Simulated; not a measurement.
Space group F-43m (No. 216). a = 7.646 Å, b = 7.646 Å, c = 7.646 Å, α = 90.00°, β = 90.00°, γ = 90.00°
```json
{"atom": "Rb", "site": "4b", "symmetry": "-43m", "x": "0.5000", "y": "0.0000", "z": "0.0000"}
{"atom": "Cl", "site": "4a", "symmetry": "-43m", "x": "0.0000", "y": "0.0000", "z": "0.0000"}
{"atom": "O", "site": "16e", "symmetry": ".3m", "x": "0.1101", "y": "0.3899", "z": "0.6101"}
```

Equation of state of this RbClO$_{4}$ structure (not necessarily the ground state), with shape and atoms relaxed at each volume where symmetry leaves them free. These are results of DFT PBEsol, scalar-relativistic, plane waves, PAW, not measurements.

Plane waves to 420 eV, a k mesh through Γ of 6×6×6 on the computed 6-atom cell and Gaussian smearing (0.02 eV); no spin polarisation.

```
V (Å³/atom) E − E(largest V) (meV/atom) P (GPa) gap on mesh (eV)
     17.505                         0.47     0.99              5.51
     18.064                        -1.93     0.42              5.45
     18.623                        -2.64    -0.03              5.39
     19.182                        -1.83    -0.39              5.34
     19.740                         0.00    -0.67              5.29
```

Fit a third-order Birch–Murnaghan equation to E(V).

V0 = 18.58 Å³/atom, B0 = 14 GPa, B0' = 6.9.

Cost: 5 runs of about 1.2 core-minutes in all, on Intel Xeon Platinum 8124M (Skylake/Cascade Lake) (shared hosts).